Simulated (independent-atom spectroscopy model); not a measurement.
Ga₂C₃N₆: microprobe k-ratios

Material: Ga₂C₃N₆, density 3.296 g/cm³ (from a DFT-relaxed cell). k-ratios are calculated against notional pure-element standards by Monte Carlo with 8000 tracks; absorption is included, secondary fluorescence is not, and H to Be give no line. Absorption of lines under 1 keV comes from tables that are poor there, so their k-ratios are uncertain by tens of per cent; lines near an edge of the matrix are ill-defined too.

Beam 15 keV at normal incidence, take-off angle 52.5°.

```
 line  mass share (%)  k-ratio  k / mass fraction  escaping fraction  mean depth (nm)
Ga Lα            53.7    0.422               0.79               0.67              570
 C Kα            13.9   0.0449               0.32               0.14              610
 N Kα            32.4    0.110               0.34               0.19              610
```

Run: 0.62 s of CPU time on 1 thread of Intel(R) Xeon(R) Processor @ 2.60GHz (shared host), peak memory 0.87 GiB. The time includes the standards where they had not yet been cached.
